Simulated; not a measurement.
## Li3Hf3Pb: balancing the decomposition

Theory: DFT PBE, scalar-relativistic, plane waves, PAW. All cells share a 420 eV cutoff and Γ-centred k meshes spaced about 0.3 Å⁻¹ or finer (0.25 for metals, 2π included). No spin polarisation.

The zero of energy is the elements' standard structures at the same level; no fitted shifts are applied.

Temperature and zero-point effects are left out. These runs have no spin–orbit coupling, which can matter for Hf and Pb.

A trial structure of Li3Hf3Pb (reached from: random cell; relaxed: space group P6mm (No. 183), a = 5.079 Å, c = 6.101 Å) has a formation energy of 0.111 eV/atom. At its composition the lowest mixture among the elements and 6 reference phases computed alike (known compounds that weren't computed, and may change it: Li10Pb3) consists of these:

| phase | source | ΔE_f (eV/atom) |
| --- | --- | --- |
| Hf (solid) | element | -0.001 |
| Li3Pb (Fm-3m) | COD | -0.329 |

The lowest database cell of Hf (-0.001) lies slightly below the reference, hence the non-zero entry.

Question: Write the balanced decomposition and find its energy per atom, per formula unit and per mole of formula units.

Answer: Balancing Li, Hf and Pb gives Li3Hf3Pb → 3 Hf + Li3Pb. The left side holds 7 atoms, and the products take 3/7 (Hf) and 4/7 (Li3Pb) of them. The mixture therefore lies at 3/7 × (-0.001) + 4/7 × (-0.329) = -0.188 eV/atom. The reaction energy is -0.188 − (0.111) = -0.299 eV/atom. Times 7 atoms that is -2.093 eV per Li3Hf3Pb, and times 96.485 it is -202 kJ per mole of Li3Hf3Pb. Decomposition is downhill, so the trial structure is unstable against this mixture.
